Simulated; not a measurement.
**How far is this TiH from the hull?**

Method: DFT PBE, scalar-relativistic, plane waves, PAW. All cells share a 420 eV cutoff and Γ-centred k meshes spaced at most about 0.3 Å⁻¹ (about 0.25 or finer for metals, 2π included). Spin is collinear in cells that carry moments; the others ran without spin or lost their moments.

Energies over the elements count from the elements' standard structures at the same level (H₂ as a molecule), with no fitted energy shifts.

These are static total energies at zero pressure. With hydrogen, zero-point motion can shift formation energies by some tens of meV/atom. The magnetic state reached may not be the lowest.

The competitors are the elements and 6 reference phases of this chemical system (from databases or known types: Ti2H3, Ti4H3, Ti4H5, Ti4H7, TiH, TiH2), relaxed at the same level; other known phases may be missing.

The candidate was reached from: random cell.

Space group P6/mmm (No. 191). a = 4.841 Å, b = 4.841 Å, c = 2.800 Å, α = 90.00°, β = 90.00°, γ = 120.00°
| atom | site | symmetry | x | y | z |
| --- | --- | --- | --- | --- | --- |
| Ti | 2d | -6m2 | 0.3333 | 0.6667 | 0.5000 |
| Ti | 1a | 6/mmm | 0.0000 | 0.0000 | 0.0000 |
| H | 3f | mmm | 0.5000 | 0.0000 | 0.0000 |

The lowest competing mixture at this composition:

```
phase       space group             source  share of atoms  ΔE_f (eV/atom)
   Ti                 -            element          0.2500         -0.0055
 TiH2  I4/mmm (No. 139)  Materials Project          0.7500          -0.494
```

The lowest database cell of Ti (-0.0055) lies slightly below the reference, hence the non-zero entry.

Problem. What are the hull's energy here, the candidate's formation energy and its margin?

Solution. The hull lies at -0.372 eV/atom, the weighted sum of the last column. The candidate has -0.246 eV/atom, which is 126 meV/atom above it. The candidate matches no cell in the subsets of the Crystallography Open Database and the Materials Project at hand. It is metastable at best. Whether it is a true minimum wasn't tested by phonons. It carries parallel moments up to 0.6 μB.
